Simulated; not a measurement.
K$_{2}$Se (anti-fluorite), relaxed with PBE (plane waves, PAW): a = 7.746 Å, b = 7.746 Å, c = 7.746 Å, α = 90.00°, β = 90.00°, γ = 90.00°.

gap (eV): 2.09
ΔH_f (eV/atom): -1.11

### Question
The same phase is relaxed and computed with PBEsol in the same code. What are the cell and these values now?

### Answer
a = b = c = 7.611 Å, α = β = γ = 90.00°.

- gap (eV) = 2.11
- ΔH_f (eV/atom) = -1.09

Standing as an ambient phase not checked: K2Se, anti-fluorite. All cells were relaxed under the symmetry of their starts (and spin orders); stability against distortions was not tested throughout. Scalar-relativistic: spin–orbit coupling is off unless named, which matters more the heavier the elements.

Potentials: the later of the program's two PAW sets.

The program is a plane-wave DFT code.

Formation energies count from the lowest solids of the elements computed at the same level, not from gases.
